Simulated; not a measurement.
The cell whose phonons are given is a generated cell of HfIr3: the first start was made by placing the elements on the sites of a structure type, and the end was not matched to a known phase here, so it may be hypothetical.

Phonons of a relaxed structure of HfIr3 by density-functional perturbation theory (low response-accuracy setting, no LO–TO term) at Γ and zone-boundary points with q components 0 or ½ of the primitive reciprocal vectors. Level of theory: PBE (plane waves to 420 eV, PAW, scalar-relativistic). Γ-centred k-mesh 10×10×16, Fermi–Dirac smearing 0.05 eV. The values are rounded to 5 cm⁻¹; in metals and narrow-gap cells they move by 10 % and more with mesh and smearing.

```
HfIr3
1.0
    2.82186    -3.86422     0.00000
    2.82186     3.86422     0.00000
    0.00000     0.00000     2.88804
Hf Ir
1 3
Direct
  0.00000   0.00000   0.00000
  0.50000   0.50000   0.00000
  0.00000   0.50000   0.50000
  0.50000   0.00000   0.50000
```

Space group Cmmm (No. 65), AFLOW prototype AB3_oC8_65_a_bf (L1_3, as in CdPt3).

| q | wavenumbers (cm⁻¹; i marks imaginary) |
|---|---|
| Γ | 0 (×3), 90 (×2), 100, 115, 130, 135, 155 (×2), 170 |
| S (½, 0, 0) | 75, 80 (×3), 120 (×2), 135, 140, 145, 155 (×2), 160 |
| Y (½, ½, 0) | 95 (×2), 100, 105 (×2), 120, 125, 135, 150, 160, 170 (×2) |
| Z (0, 0, ½) | 75, 90, 110, 120, 125, 130 (×2), 140 (×2), 145, 170, 230 |

Question: What do these wavenumbers say about the structure?

Answer: No instability shows at these points (nothing beyond 15i cm⁻¹, the threshold used here). Other wavevectors were not sampled, so this does not prove stability.

No spin polarisation in the result.
